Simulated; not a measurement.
CeO2 (fluorite, Fm-3m), PBE (plane waves, PAW): ε∞ = 7.86, cell volume 40.79 Å³. Infrared-active transverse modes:

```json
[
 {"ω_TO (cm⁻¹)": "254.0", "oscillator strength S_xx (e²/amu)": "1.271"}
]
```

### Question
Compute the static dielectric constant.

### Answer
Each mode adds (4.921e7/V) S/ω²: 23.77. So ε0 = 31.6.

### Question
What LO frequency does the Lyddane–Sachs–Teller relation give?

### Answer
ω_LO = ω_TO √(ε0/ε∞) = 509 cm⁻¹.

The cell was relaxed with PBE under the symmetry of its start; phonons on a q-mesh show no instability. The workflow began spin-polarised and lost its moments. The 4f shell is in the valence. No Hubbard U is applied. Scalar-relativistic: spin–orbit coupling is off unless named, which matters more the heavier the elements.

Potentials: the later of the program's two PAW sets.
